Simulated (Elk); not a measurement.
An Elk run on HfMo with settings drawn from a wide range, so not all are converged; totals and levels move with the basis, and no second program has checked them. These are results of Elk 11.2.3 with local patches, DFT, LDA (Perdew-Wang), all-electron APW+lo, Dirac cores, scalar-relativistic bands, not measurements. Elk's input is in atomic units.

Command: `OMP_NUM_THREADS=1 elk` The run took 36 s on 1 thread of AMD EPYC 9R45 96-Core Processor (Zen 5) (shared host), peak memory 0.06 GiB.

```
tasks
  0
  110
  115
  10

xctype
  3

rgkmax
  5.5

gmaxvr
  10

lmaxapw
  8

lmaxo
  8

lmaxi
  3

nrmtscf
  1.5

nempty
  4

epspot
  1e-06

epsengy
  0.0001

maxscl
  60

swidth
  0.0005

stype
  0

lradstp
  4

mixtype
  3

hmaxvr
  6

tforce
  .true.

autolinengy
  .true.

sppath
  './'

avec
  3.19967584929 -4.73376997361 0.00000000000
  3.19967584929 4.73376997361 0.00000000000
  0.00000000000 0.00000000000 8.51421966160

atoms
  2
  'Hf.in'
  1
  0.000000000000 0.000000000000 0.000000000000   0.000 0.000 0.000
  'Mo.in'
  1
  0.500000000000 0.500000000000 0.500000000000   0.000 0.000 0.000

ngridk
  10 10 6

wplot
  120 100 1
  -0.55 0.3
```

Muffin-tin radii in the species files: Mo 2.33, Hf 2.51 bohr.

Structure from Materials Project entry mp-1224314 (possibly hypothetical), not relaxed further. The listed cell was then made from it by scaling, straining or moving an atom.

Spin–orbit coupling is left out, though it moves levels of the heavy atoms by tenths of an eV or more.

INFO.OUT:

```
┌─────────────────────────┐
│ Elk code version 11.2.3 │
└─────────────────────────┘

All units are atomic (Hartree, Bohr, etc.)

┌─────────────────────────────────────────────────┐
│ Ground-state run starting from atomic densities │
└─────────────────────────────────────────────────┘

Lattice vectors :
   3.199675849      -4.733769974       0.000000000
   3.199675849       4.733769974       0.000000000
   0.000000000       0.000000000       8.514219662

Reciprocal lattice vectors :
  0.9818471625     -0.6636555369       0.000000000
  0.9818471625      0.6636555369      -0.000000000
  -0.000000000       0.000000000      0.7379637309

Unit cell volume      :    257.9217579
Brillouin zone volume :   0.9617265929

Muffin-tin inner radius fraction :   0.1000000000E-01

Nuclei treated as point charges

Species : 1 (Hf)
 parameters loaded from : Hf.in
 name : hafnium
 nuclear charge    :   -72.00000000
 electronic charge :    72.00000000
 atomic mass :    325367.3659
 muffin-tin radius :    2.510000000
 number of radial points in muffin-tin :   1049
 inner part over the whole radius :   0.9838872310E-02
 number on inner part of muffin-tin    :    757
 approximate nuclear radius :   0.1000320365E-03
 number of mesh points to nuclear radius :    409
 atomic positions (lattice), magnetic fields (Cartesian) :
  1 :   0.00000000  0.00000000  0.00000000    0.00000000  0.00000000  0.00000000

Species : 2 (Mo)
 parameters loaded from : Mo.in
 name : molybdenum
 nuclear charge    :   -42.00000000
 electronic charge :    42.00000000
 atomic mass :    174887.9214
 muffin-tin radius :    2.330000000
 number of radial points in muffin-tin :    897
 inner part over the whole radius :   0.9650717388E-02
 number on inner part of muffin-tin    :    641
 approximate nuclear radius :   0.8334154960E-04
 number of mesh points to nuclear radius :    332
 atomic positions (lattice), magnetic fields (Cartesian) :
  1 :   0.50000000  0.50000000  0.50000000    0.00000000  0.00000000  0.00000000

Total number of atoms per unit cell :    2
Total muffin-tin volume :    119.2238098
 ratio of muffin-tin to unit cell volume :   0.4622479732

Spin treatment :
 spin-unpolarised

Number of Bravais lattice symmetries :    8
Number of crystal symmetries         :    8
Crystal has inversion symmetry
Real symmetric eigensolver will be used

k-point grid :     10    10     6
k-point offset :    0.000000000       0.000000000       0.000000000
k-point set is reduced with full crystal symmetry group
Total number of k-points :      124

Muffin-tin radius times maximum |G+k| :    5.500000000
 using average radius
Maximum |G+k| for APW functions       :    2.272727273
Maximum (1/2)|G+k|²                   :    2.582644628
Maximum |G| for potential and density :    10.00000000
Constant for pseudocharge density :    6
 order of it for each species :   13  13
 order of it for pair densities of each species (exact exchange by exxq0 0: 15) :    5   4
Radial integration step length :    4

G-vector grid sizes :     20    20    28
Number of G-vectors :     4327

Maximum angular momentum used for
 APW functions            :    8
 outer part of muffin-tin :    8
 inner part of muffin-tin :    3

Total nuclear charge    :   -114.0000000
Total core charge       :    74.00000000
Total valence charge    :    40.00000000
Total excess charge     :    0.000000000
Total electronic charge :    114.0000000

Effective Wigner radius, rₛ :   0.8143882640

Number of empty states         :      8
Total number of valence states :     29
Total number of core states    :     74

Third-order local-orbitals added for an l without core states : T
Total number of local-orbitals :     52

Exchange-correlation functional :      3     0     0
 Perdew-Wang/Ceperley-Alder, Phys. Rev. B 45, 13244 (1992)
 gradient requirement :    0
 local density approximation (LDA)

Smearing type :    0
 Gaussian
Smearing width :   0.5000000000E-03
Effective electronic temperature (K) :    157.8875124

Mixing type :    3
 Broyden mixing, J. Phys. A: Math. Gen. 17, L317 (1984)

Kohn-Sham potential initialised from atomic data

┌──────────────────────────────┐
│ Self-consistent loop started │
└──────────────────────────────┘

┌─────────────────┐
│ Loop number : 1 │
└─────────────────┘

Energies :
 Fermi                       :     0.27781631871640
 sum of occupied eigenvalues :     -11631.232238477
 electron kinetic            :      21058.967701477
 core electron kinetic       :      20428.373018127
 Coulomb                     :     -39773.397827068
 Coulomb potential           :     -32137.110270139
 nuclear-nuclear             :     -1914.6370705794
 electron-nuclear            :     -43625.400218802
 Hartree                     :      5766.6394623136
 Madelung                    :     -23704.842691998
 xc potential                :     -553.08966981486
 exchange                    :     -408.65272362336
 correlation                 :     -11.310991150475
 electron entropic           :    -0.19440302414457E-04
 total energy                :     -19134.393859805

Difference between fixed linearisation and Fermi energies (dlefe) :  -0.2488536169

Density of states at Fermi energy :    155.5224193
 (states/Hartree/unit cell)

Estimated indirect band gap :   0.4092354121E-03
 from k-point 45 to k-point 2
Estimated direct band gap   :   0.8896628452E-02
 at k-point 45

Charges :
 core                        :    74.00000000
 valence                     :    40.00000000
 interstitial                :    5.236680148
 muffin-tins (core leakage)
  species : 1 (Hf)
   atom 1                    :    70.20145927     (  0.2283981708E-05)
  species : 2 (Mo)
   atom 1                    :    38.56186058     (  0.1753928451E-05)
 total in muffin-tins        :    108.7633199
 total calculated charge     :    114.0001524
 total charge                :    114.0000000
 error                       :   0.1523654657E-03

┌─────────────────┐
│ Loop number : 2 │
└─────────────────┘

Energies :
 Fermi                       :     0.27806631097703
 sum of occupied eigenvalues :     -11631.264162808
 electron kinetic            :      21059.717596167
 core electron kinetic       :      20428.969519751
 Coulomb                     :     -39773.756466295
 Coulomb potential           :     -32137.307407504
 nuclear-nuclear             :     -1914.6370705794
 electron-nuclear            :     -43625.932075852
 Hartree                     :      5766.8126801367
 Madelung                    :     -23705.102762543
 xc potential                :     -553.67435147102
 exchange                    :     -408.67649772251
 correlation                 :     -11.311735166117
 electron entropic           :    -0.15379483404936E-04
 total energy                :     -19134.027118396

Difference between fixed linearisation and Fermi energies (dlefe) :  -0.2484186493

Density of states at Fermi energy :    123.0358672
 (states/Hartree/unit cell)

Estimated indirect band gap :   0.2201380099E-03
 from k-point 86 to k-point 106
Estimated direct band gap   :   0.2702894063E-02
 at k-point 95

Charges :
 core                        :    74.00000000
 valence                     :    40.00000000
 interstitial                :    5.217469491
 muffin-tins (core leakage)
  species : 1 (Hf)
   atom 1                    :    70.16281894     (  0.2283131721E-05)
  species : 2 (Mo)
   atom 1                    :    38.61971157     (  0.1745252941E-05)
 total in muffin-tins        :    108.7825305
 total calculated charge     :    114.0001533
 total charge                :    114.0000000
 error                       :   0.1533237368E-03

RMS change in Kohn-Sham potential (target) :   0.2437500716     (  0.1000000000E-05)
Absolute change in total energy (target)   :   0.3667414089     (  0.1000000000E-03)

[... loops left out ...]

┌──────────────────┐
│ Loop number : 16 │
└──────────────────┘

Energies :
 Fermi                       :     0.36113694895269
 sum of occupied eigenvalues :     -11627.473456058
 electron kinetic            :      21067.289536448
 core electron kinetic       :      20429.027745475
 Coulomb                     :     -39780.848814446
 Coulomb potential           :     -32136.851144925
 nuclear-nuclear             :     -1914.6370705794
 electron-nuclear            :     -43641.158414106
 Hartree                     :      5774.9466702394
 Madelung                    :     -23712.423241983
 xc potential                :     -557.91184758078
 exchange                    :     -409.16873077514
 correlation                 :     -11.326928183158
 electron entropic           :    -0.94655623167455E-05
 total energy                :     -19134.054946422

Difference between fixed linearisation and Fermi energies (dlefe) :  -0.2352164345

Density of states at Fermi energy :    75.72449853
 (states/Hartree/unit cell)

Estimated indirect band gap :   0.2460657616E-03
 from k-point 40 to k-point 4
Estimated direct band gap   :   0.4965054020E-02
 at k-point 84

Charges :
 core                        :    74.00000000
 valence                     :    40.00000000
 interstitial                :    4.778789885
 muffin-tins (core leakage)
  species : 1 (Hf)
   atom 1                    :    69.76720534     (  0.2147133557E-05)
  species : 2 (Mo)
   atom 1                    :    39.45400477     (  0.1543090228E-05)
 total in muffin-tins        :    109.2212101
 total calculated charge     :    114.0001329
 total charge                :    114.0000000
 error                       :   0.1329275804E-03

RMS change in Kohn-Sham potential (target) :   0.2938828110E-06 (  0.1000000000E-05)
Absolute change in total energy (target)   :   0.3312211993E-04 (  0.1000000000E-03)

Convergence targets achieved

┌──────────────────┐
│ Loop number : 17 │
└──────────────────┘

Energies :
 Fermi                       :     0.36113686023314
 sum of occupied eigenvalues :     -11627.473457929
 electron kinetic            :      21067.289512818
 core electron kinetic       :      20429.027721956
 Coulomb                     :     -39780.848779812
 Coulomb potential           :     -32136.851144573
 nuclear-nuclear             :     -1914.6370705794
 electron-nuclear            :     -43641.158344245
 Hartree                     :      5774.9466350122
 Madelung                    :     -23712.423207525
 xc potential                :     -557.91182617413
 exchange                    :     -409.16873027096
 correlation                 :     -11.326928186972
 electron entropic           :    -0.94658435728272E-05
 total energy                :     -19134.054934918

Difference between fixed linearisation and Fermi energies (dlefe) :  -0.2352166481

Density of states at Fermi energy :    75.72674858
 (states/Hartree/unit cell)

Estimated indirect band gap :   0.2460727482E-03
 from k-point 40 to k-point 4
Estimated direct band gap   :   0.4965058795E-02
 at k-point 84

Charges :
 core                        :    74.00000000
 valence                     :    40.00000000
 interstitial                :    4.778790263
 muffin-tins (core leakage)
  species : 1 (Hf)
   atom 1                    :    69.76720367     (  0.2147133792E-05)
  species : 2 (Mo)
   atom 1                    :    39.45400607     (  0.1543089191E-05)
 total in muffin-tins        :    109.2212097
 total calculated charge     :    114.0001329
 total charge                :    114.0000000
 error                       :   0.1329273792E-03

┌──────────────────────────────┐
│ Self-consistent loop stopped │
└──────────────────────────────┘

Wrote STATE.OUT

Warning : forces can be off the total's slope at a low rgkmax or by a GGA

Forces :
 species :    1 (Hf)
  atom :    1
   Hellmann-Feynman          :     0.00000000    0.00000000    0.00000000
   IBS                       :     0.00000000    0.00000000    0.00000000
   total force               :     0.00000000    0.00000000    0.00000000
   total magnitude           :     0.00000000
 species :    2 (Mo)
  atom :    1
   Hellmann-Feynman          :     0.00000000    0.00000000    0.00000000
   IBS                       :     0.00000000    0.00000000    0.00000000
   total force               :     0.00000000    0.00000000    0.00000000
   total magnitude           :     0.00000000
```

Elk prints its gap estimates for metals too, where they mean nothing.
